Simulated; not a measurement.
A generated cell, not matched to a known phase here, of SrZnBr3: Pm-3m (No. 221), cP5, cubic perovskite type; a = 5.279 Å, b = 5.279 Å, c = 5.279 Å, α = 90.00°, β = 90.00°, γ = 90.00°; Sr 1a (0.000, 0.000, 0.000); Zn 1b (0.500, 0.500, 0.500); Br 3c (0.000, 0.500, 0.500). Computed with r2SCAN (plane waves to 500 eV, PAW, scalar-relativistic). Element references, the lowest calculated here: Zn (P6₃/mmc), Sr (Fmmm, a slightly distorted fcc cell), Br (Cmce).

Total energies (eV/atom, σ → 0; comparable only within this code, potentials and settings):

```csv
phase,E (eV/atom)
SrZnBr3 (Pm-3m),-3053.112
Zn (P6₃/mmc),-3325.669
Sr (Fmmm),-3555.113
Br (Cmce),-2792.859
```

Task: What is the formation energy of this Pm-3m form of SrZnBr3 from the elements?

Result: E_f = -3053.112 − [1 × (-3555.113) + 1 × (-3325.669) + 3 × (-2792.859)] / 5 = -1.24 eV/atom (-6.2 eV per formula unit).

A lower structure of this composition may exist.

Static energies, no anion corrections, no zero-point energy. Values are rounded to 0.01 eV/atom. Not shown to be the ambient phase of their composition (a lower form may be missing, and a cell relaxed within its start's symmetry can be a saddle point): SrZnBr3 (Pm-3m). The compounds carry no spin polarisation. The relaxed primitive cell holds an odd number of electrons. A magnetic state may lie lower.
